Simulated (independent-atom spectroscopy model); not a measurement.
**LaSi₃Os: ion backscattering**

Material: LaSi₃Os, density 7.489 g/cm³ (from a DFT-relaxed cell). Simulated ion backscattering from a thin film (Rutherford cross sections with L'Ecuyer screening, mean atomic weights, no energy loss or resonances); ideal resolution, and atoms about as light as the ion give no peak.

Input settings:

```yaml
task: "rbs"
elements: ["La", "Si", "Os"]
counts: [1, 3, 1]
density: 7.489   # g/cm^3
ion: "He"
ion_energy: 2.0   # MeV
scattering_angle: 150   # deg
```

Conditions: 2 MeV ⁴He ions, scattering angle 150°.

```
energy (keV)  assignment  relative intensity  kinematic factor  cross section (b/sr)
        1170          Si                10.0            0.5852                 0.281
        1796          La                56.5            0.8980                  4.78
        1849          Os               100.0            0.9245                  8.45
```
